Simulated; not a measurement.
## Convex hull of Be–Ga–N

Computed with an electronic-structure code, DFT PBE, scalar-relativistic, plane waves, PAW. All cells share a 420 eV cutoff and Γ-centred k meshes spaced at most about 0.3 Å⁻¹ (about 0.25 or finer for metals, 2π included). Spin is collinear in cells that carry moments; the others ran without spin or lost their moments.

The zero of energy is the elements' standard structures at the same level (N₂ as a molecule); no fitted shifts are applied.

Temperature and zero-point effects are left out. Weakly bound directions are ill-defined at this level, which has no dispersion term (Be2N R-3m, Be4N3 P6/mmm, Ga2N3 P-3m1). Kohn–Sham gaps at this level usually fall short of measured ones. In Be2N R-3m, Ga2N C222, Ga3N2 R-3m, Ga3N4 P-43m, Ga2N3 P-3m1 and others an odd number of electrons in the primitive cell allows no gap without spin; a larger cell or a magnetic state could open one. A magnetic state wasn't ruled out in cells without spin, among them Ga3N4 P-43m, Ga2N3 P-3m1. The magnetic state reached may not be the lowest.

Database cells and invented structures were relaxed alike (other known phases may be missing); the table has the lowest at each composition (cells that fell apart into unbonded atoms are left out). The lowest database cell of Ga (-0.001) lies slightly below the reference, and the hull starts from that value.

```tsv
phase	lowest structure	reached from	V (Å³/atom)	ΔE_f (eV/atom)	above hull (eV/atom)	gap on mesh (eV)	sum of site moments (μB/atom)
Be3Ga	Pm-3n (No. 223)	A15 type (Pm-3n)	10.5	0.286	0.286	0.00	-
Be3Ga2	Pm-3m (No. 221)	random cell	15.7	0.820	0.821	0.00	-
BeGa	Cmmm (No. 65)	a relaxed cell, shaken at random and relaxed again	13.0	0.341	0.342	0.00	-
BeGa2	I4_1/amd (No. 141)	ThSi2 type (I4_1/amd)	14.7	0.184	0.185	0.00	-
BeGa3	Pm-3m (No. 221)	Cu3Au (L1_2) type (Pm-3m)	15.8	0.272	0.273	0.00	-
Be6N	P6/mmm (No. 191)	LiC6 type (P6/mmm)	10.2	1.190	1.566	0.00	-
Ga5N	P-6m2 (No. 187)	LiMg5 type (P-6m2)	16.5	0.165	0.314	0.00	-
Ga4N	P4/mmm (No. 123)	ordered vacancies on the anion sites of antifluorite	16.9	0.452	0.630	0.00	-
Be3N	Cm (No. 8)	random cell without symmetry	8.5	-0.427	0.230	0.00	-
Ga3N	P6/mmm (No. 191)	Li3N type (P6/mmm)	19.9	0.645	0.867	0.00	-
Be2N	R-3m (No. 166)	close-packed metal layers stacked AB, repeated with a shift to C	8.3	-0.390	0.487	0.00	-
Ga2N	C222 (No. 21)	4-connected net, two elements spread over the vertices, changed on relaxing	14.0	0.035	0.330	0.00	-
Be3N2	Ia-3 (No. 206)	a Materials Project cell	6.8	-1.053	0.000	3.33	-
Ga3N2	R-3m (No. 166)	anti-tetradymite type (R-3m)	11.6	0.099	0.454	0.00	-
Be4N3	P6/mmm (No. 191)	random cell	15.2	1.158	2.161	0.00	0.15
GaN	P6_3mc (No. 186)	a cell as deposited in COD	11.8	-0.443	0.000	1.71	-
Ga3N4	P-43m (No. 215)	Sn3As4 type (P-43m)	13.6	0.517	0.897	0.00	-
Ga2N3	P-3m1 (No. 164)	Ga3Ni2 type (P-3m1)	10.8	0.954	1.308	0.00	-
BeGaN	Pmn2_1 (No. 31)	a relaxed cell, shaken at random and relaxed again	12.3	-0.538	0.146	0.00	-
BeGa4N3	Pm-3m (No. 221)	Mg3CuO4 type (Pm-3m)	11.2	0.550	1.028	0.00	-
```

On the hull of the phases computed: Be3N2, GaN. The deepest is Be3N2 at -1.053 eV/atom.

BeGaN in this cell would release 146 meV/atom by parting into 22.2 % Ga + 55.6 % Be3N2 + 22.2 % GaN (shares of atoms). BeGa2 in this cell would release 185 meV/atom by parting into 33.3 % Be + 66.7 % Ga (shares of atoms). Be3N in this cell would release 230 meV/atom by parting into 37.5 % Be + 62.5 % Be3N2 (shares of atoms). Some types were kept out of the candidates beforehand, so the set may lack a known form.
